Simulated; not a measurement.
## Stress against strain in ScIn₃

```
CELL_PARAMETERS angstrom
4.46000 0.00000 0.00000
0.00000 4.46000 0.00000
0.00000 0.00000 4.46000
ATOMIC_POSITIONS crystal
Sc 0.00000 0.00000 0.00000
In 0.00000 0.50000 0.50000
In 0.50000 0.00000 0.50000
In 0.50000 0.50000 0.00000
```

Atom numbers follow the list: Sc1, In2, In3, In4.

The cell is COD entry 1539387, as deposited and not checked against the literature; nothing was relaxed.

Spin–orbit coupling is left out, though it moves levels of the heavy atoms by tenths of an eV or more.

The calculation used DFT, PBEsol, all-electron LAPW, scalar-relativistic.

Numerical set-up: a Γ-centred 8×8×8 k mesh, Fermi–Dirac smearing of 0.08 eV, basis error target 1 meV/atom, no spin polarisation.

The strain is applied along the Cartesian axes of the cell as listed (γ is the engineering shear, twice εxy = εyz = εzx). Fractional coordinates are held (clamped ions).

σ is the change of stress from the unstrained cell, whose pressure is -0.29 GPa (positive in compression); in σ tension is positive, so slopes are stress–strain coefficients at that pressure. In a metal the k mesh adds noise.

Only quantities that a quadratic follows smoothly over the whole series are listed; rougher ones are left out.

```tsv
γ	σxy (GPa)
-0.0200	-0.59
-0.0100	-0.29
0.0000	0.00
0.0200	0.59
```

(1) Fit the series and read off the stiffness at zero strain.

(2) One run, at γ = 0.0100, is withheld. Predict its row.

Results:

(1) Least-squares fits y = p0 + p1 x + p2 x² to the rows give σxy (GPa): p1 = 29.5, p2 = -4.5. So C44 (clamped ions) = 29 GPa.

(2) The fits give 0.30; the run gave 0.29.

Time and hardware: 5 timed runs behind this (inputs of 4 atoms) needed 63 to 75 s of wall time each (median 71 s), on one thread of Arm Neoverse V1 or Arm Neoverse V2. Launch command: `dft run input.yaml --threads 1 --pin off --max-ram 4096MiB --backend cpu --events-out ev --progress --plain --runs-dir out`. The hosts were shared, so the times are rough. The program was a development build.
